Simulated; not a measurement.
Geometry optimisation: input, command and trajectory.

```yaml
crystal:
  lattice:
    - [-2.02092163, 2.02092163, 7.40966708]
    - [2.02092163, -2.02092163, 7.40966708]
    - [2.02092163, 2.02092163, -7.40966708]
  atoms:
    - { symbol: Cs, position: [0.0, 0.0, 0.0] }
    - { symbol: As, position: [0.34310373, 0.34310373, 0.0] }
    - { symbol: As, position: [0.65689627, 0.65689627, 0.0] }
    - { symbol: Ir, position: [0.75, 0.25, 0.5] }
    - { symbol: Ir, position: [0.25, 0.75, 0.5] }
basis:
  ecutwfc: 420
kpoints:
  mp_grid: { grid: [12, 12, 12] }
hamiltonian:
  xc: pbe
scf:
  occupations: { method: gaussian, width: 0.1 }
output:
  forces: true
  stress: true
  eigenvalues: true
relax:
  adjacent_minimum: "off"
  f_tol: 0.005
  max_steps: 80
  cell: { stress_tol: 0.05 }
```

```bash
dft run input.yaml --threads 1 --pin off --max-ram 2560MiB --backend cpu --events-out ev --progress --plain --runs-dir out
```

Method: DFT PBE, scalar-relativistic, plane waves, PAW.

Of 5 frames 4 are shown, positions in Å and forces in eV/Å; the SCF threshold varies from step to step. Steps run on the plane waves of an earlier cell, with a Pulay correction in the pressure. The basis is chosen afresh for the last frame, the zero of the energies, and at times for earlier ones too; energy and pressure step there, also at an unchanged geometry.

```xyz
5
Lattice="-2.0209 2.0209 7.4097 2.0209 -2.0209 7.4097 2.0209 2.0209 -7.4097" Properties=species:S:1:pos:R:3:forces:R:3 pbc="T T T" step=1 free_energy_over_end_meV_per_atom=3.19 pressure_GPa=2.10
Cs    0.0000    0.0000    0.0000    0.0000    0.0000    0.0000
As    0.0000    0.0000    5.0846    0.0000    0.0000    0.4052
As    0.0000    0.0000    9.7348    0.0000    0.0000   -0.4052
Ir    0.0000    2.0209    3.7048    0.0000    0.0000    0.0000
Ir    2.0209    0.0000    3.7048    0.0000    0.0000    0.0000
5
Lattice="-2.0385 2.0385 7.4283 2.0385 -2.0385 7.4283 2.0385 2.0385 -7.4283" Properties=species:S:1:pos:R:3:forces:R:3 pbc="T T T" step=2 free_energy_over_end_meV_per_atom=0.59 pressure_GPa=-0.69
Cs    0.0000    0.0000    0.0000    0.0000    0.0000    0.0000
As    0.0000    0.0000    5.1111    0.0000    0.0000   -0.1512
As    0.0000    0.0000    9.7455    0.0000    0.0000    0.1512
Ir    0.0000    2.0385    3.7141    0.0000    0.0000    0.0000
Ir    2.0385    0.0000    3.7141    0.0000    0.0000    0.0000
5
Lattice="-2.0328 2.0328 7.4404 2.0328 -2.0328 7.4404 2.0328 2.0328 -7.4404" Properties=species:S:1:pos:R:3:forces:R:3 pbc="T T T" step=3 free_energy_over_end_meV_per_atom=0.07 pressure_GPa=0.00
Cs    0.0000    0.0000    0.0000    0.0000    0.0000    0.0000
As    0.0000    0.0000    5.1142    0.0000    0.0000   -0.0140
As    0.0000    0.0000    9.7666    0.0000    0.0000    0.0140
Ir    0.0000    2.0328    3.7202    0.0000    0.0000    0.0000
Ir    2.0328    0.0000    3.7202    0.0000    0.0000    0.0000
5
Lattice="-2.0326 2.0326 7.4480 2.0326 -2.0326 7.4480 2.0326 2.0326 -7.4480" Properties=species:S:1:pos:R:3:forces:R:3 pbc="T T T" step=5 free_energy_over_end_meV_per_atom=0.00 pressure_GPa=0.02
Cs    0.0000    0.0000    0.0000    0.0000    0.0000    0.0000
As    0.0000    0.0000    5.1175    0.0000    0.0000    0.0022
As    0.0000    0.0000    9.7785    0.0000    0.0000   -0.0022
Ir    0.0000    2.0326    3.7240    0.0000    0.0000    0.0000
Ir    2.0326    0.0000    3.7240    0.0000    0.0000    0.0000
```

Time: 7.4 min on 1 thread of Arm Neoverse N1 (shared host), peak memory 0.84 GiB.

Spin–orbit coupling is left out, which can shift energies with elements as heavy as these.